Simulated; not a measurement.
With DFT-PBE+D3(BJ) with PAW potentials, LiTaS₂ in the hexagonal phase (P6_3/mmc; S on 4f, Ta on 2b, Li on 2a) relaxes to a = 3.312 Å, c = 12.639 Å. S has 6 nearest neighbours from 2.48 Å (trigonal prismatic); Ta has 6 nearest neighbours from 2.48 Å (trigonal prismatic); Li has 6 nearest neighbours from 2.48 Å (octahedral). Against the elements it lies at -1.41 eV/atom, with no fitted shifts.

The Kohn–Sham gap is 0.75 eV (indirect). The valence maximum lies at Γ and the conduction minimum on the K–Γ line, 47 % of the way from K (6 equivalent valleys). Gap from PBE+D3(BJ) with spin–orbit coupling: 0.72 eV. The electron mass is 0.38, 0.45, 0.68 mₑ (principal values). The hole mass is 0.57, 0.57, 0.61 mₑ (principal values).

An equation-of-state fit gives a bulk modulus of 96.0 GPa. The relaxed-ion elastic constants in GPa are C11 = 224, C12 = 55.0, C13 = 46.4, C33 = 153, C44 = 64.2. The elastic constants imply a Debye temperature near 428 K. Perturbation theory gives ε∞ = 13.8 (xx = yy), 7.16 (zz). Letting the ions move raises it to ε0 = 15.4 (xx = yy), 11.2 (zz). Born charges are S -0.71, Ta +0.03, Li +1.39 e. Without the LO–TO term the highest mode at Γ lies at 486 cm⁻¹. Bader charges are S -1.19, Ta +1.51, Li +0.87 e.

The cell is a constructed one: a structure type filled with these elements; the Crystallography Open Database copy checked does not list it. Its standing as an ambient phase is unchecked. The cell was relaxed with PBE+D3(BJ) under the symmetry of its start; whether a distortion lowers the energy is not shown. No spin polarisation was allowed. The references are the lowest solids computed at this level, not always the standard phases. Spin–orbit coupling is left out wherever it is not named.

Potentials: the later of the program's two PAW sets.
